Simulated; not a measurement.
# CsYbS2, a known structure type with other elements, at an estimated volume

```
Cs Yb S
1.0
     2.02124    3.50090    0.00000
    -2.02124    3.50090    0.00000
     0.00000    0.00000   16.06525
Cs Yb S
2 2 4
Cartesian
  -0.0002 2.3340 4.0163
  -0.0002 4.6677 12.0489
  0.0000 0.0000 0.0000
  0.0000 0.0000 8.0326
  -0.0002 2.3340 9.5188
  -0.0002 4.6677 1.4862
  -0.0002 2.3340 14.5791
  0.0000 4.6681 6.5464
```

Single point with r2SCAN, no spin polarisation. Cutoff 500 eV, PAW datasets, 7×7×2 Γ-centred k mesh, cold filling (width 0.0269 eV).

(1) What do density and ELF say about some of the short contacts?

(2) What does the stress say?

(3) Is there a gap?

(4) Is it stable against the elements?

(5) Give the Bader charges.

Origin: a known structure type with other elements, at an estimated volume, so it need not be a known compound. Caveats: no spin polarisation, so a magnetic state may lie lower; f levels without a U or exact exchange are poorly placed.

Results:

(1) Yb–S at 2.77 Å: least valence density 0.27 e/Å³ and ELF 0.17 there. Cs–S at 3.44 Å: least valence density 0.09 e/Å³ and ELF 0.07 there. Cs–Cs at 4.04 Å: least valence density 0.03 e/Å³ and ELF 0.01 there, so no covalent bond. Both are smooth PAW fields, read partly inside the augmentation spheres.

(2) The pressure is -0.4 GPa (compression positive), so with the atoms held at these fractions the cell is close to zero pressure.

(3) It is a metal, with about 27 states/eV a cell as the mean within 0.25 eV of the Fermi level, mostly Yb f (83 %) and S p (15 %).

(4) -1.82 eV an atom against the elements' usual phases (free molecules for gases, crystals otherwise, with no correction for O₂ or N₂), so it is bound against them; other compounds may still compete. Relaxing would lower it.

(5) Bader charges in e: Cs +0.78, Yb +1.79, S -1.29. In the mean Yb gives up most and S takes most.

Time and hardware: the run behind this (8 atoms in its input) took 5 min of wall time on one thread (processor not recorded). The program was a development build.
